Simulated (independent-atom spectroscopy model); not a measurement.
k-ratios are calculated against notional pure-element standards by Monte Carlo with 8000 tracks; absorption is included, secondary fluorescence is not, and H to Be give no line.

Q: At 15 keV and take-off angle 40° a compound of density 3.315 g/cm³ gives the k-ratios Cs Lα 0.355, Na Kα 0.0174, Gd Lα 0.200, Cl Kα 0.308. It holds only these elements. What is its simplest formula?

A: The composition follows by iterating the matrix correction: Cs₂NaGdCl₆, with mass fractions Cs 40.3 %, Na 3.5 %, Gd 23.9 %, Cl 32.3 %. The matrix corrections, mass fraction over k-ratio, are Cs 1.14, Na 2.01, Gd 1.19, Cl 1.05; the escaping fractions of the generated X-rays are Cs 0.90, Na 0.35, Gd 0.92, Cl 0.78.

Run: 4.0 s of CPU time on 1 thread of Intel(R) Xeon(R) Processor @ 2.60GHz (shared host), peak memory 0.87 GiB. The time includes the standards where they had not yet been cached.
